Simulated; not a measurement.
Here is the system:

CoTeO₄:
```
CoTeO4
1.0
    5.57851     0.00000     0.00000
    0.00000     4.66051     0.00000
   -1.31229     0.00000    10.26180
Co Te O
4 4 16
Direct
  0.00000   0.50000   0.00000
  0.00000   0.00000   0.50000
  0.50000   0.50000   0.50000
  0.50000   0.00000   0.00000
  0.25000   0.00000   0.25000
  0.75000   0.00000   0.75000
  0.75000   0.50000   0.25000
  0.25000   0.50000   0.75000
  0.22359   0.68301   0.58609
  0.77641   0.31699   0.41391
  0.77641   0.18301   0.91391
  0.22359   0.81699   0.08609
  0.72359   0.68301   0.08609
  0.27641   0.31699   0.91391
  0.27641   0.18301   0.41391
  0.72359   0.81699   0.58609
  0.50417   0.21792   0.17612
  0.49583   0.78208   0.82388
  0.49583   0.71792   0.32388
  0.50417   0.28208   0.67612
  0.00417   0.21792   0.67612
  0.99583   0.78208   0.32388
  0.99583   0.71792   0.82388
  0.00417   0.28208   0.17612
```
The run is spin-polarised; directions of the spins, atom by atom: ↓ ↓ ↑ ↑ 0 0 0 0 0 0 0 0 0 0 0 0 0 0 0 0 0 0 0 0.

This is the r²SCAN-relaxed structure. Cartesian axes are those of the cell as given.

**Question.** All from r²SCAN in a plane-wave PAW code, unless another level is named. Estimate the band gap.

**Answer.** 0.34 eV (smallest direct gap 0.36 eV).

**Question.** Give the formation energy from the elements (no fitted shifts).

**Answer.** -1.11 eV/atom.

**Question.** Predict the conduction-band minimum.

**Answer.** at Γ.

**Question.** And the valence-band maximum?

**Answer.** off the standard path, at k = (-0.052, 0.000, -0.427) in fractions of the reciprocal vectors.

Space group P2_1/c. The first step of the workflow began from a Materials Project structure, measured or hypothetical; the Crystallography Open Database copy checked does not list it. Whether it is the stable phase at ambient conditions was not checked. The cell was relaxed with r²SCAN under the symmetry of its start, as lowered by the spin order; whether a distortion lowers the energy is not shown. Magnetic state: antiferromagnetic, chosen from 3 collinear starts compared on coarse meshes (ties went to the first, and starts can fall back to one state), not a proven ground state. Other orbital occupations within this spin state were not tried. No Hubbard U is applied. Point labels and valley counts follow the cell and symmetry of the run, lower than the named group. The references are the lowest solids computed at this level, not always the standard phases (solids in place of the gases). Spin–orbit coupling is left out wherever it is not named.

Potentials: the later of the program's two PAW sets.
